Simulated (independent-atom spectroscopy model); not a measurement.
# Angle-resolved photoemission from 1.6 nm Be on Al₂O₃

Calculated: angle-resolved photoelectron peak ratio of a uniform film on a substrate, with effective attenuation lengths from TPP-2M inelastic mean free paths (nominal band gaps) corrected for elastic scattering by the single-scattering albedo, Dirac-Hartree-Slater cross sections, magic-angle geometry in the dipole approximation. Angles are from the surface normal. Film Be (1.82 g/cm³) on Al₂O₃ (3.95 g/cm³), photon energy 1253.6 eV, peaks Be 1s (film) and O 1s (substrate).

Attenuation lengths: 2.63 nm for the film peak in the film, 1.81 nm for the substrate peak in the film and 1.62 nm in the substrate.

The ratio is R = R∞·[1 − exp(−d/(L_f cos θ))]/exp(−d/(L_s cos θ)), with L_f and L_s the first two lengths and R∞ = 0.1983 the ratio of the bulk signals, which holds the third.

```csv
emission angle (°),film/substrate ratio
0,0.219
10,0.224
20,0.242
30,0.277
40,0.344
45,0.399
50,0.480
55,0.605
```
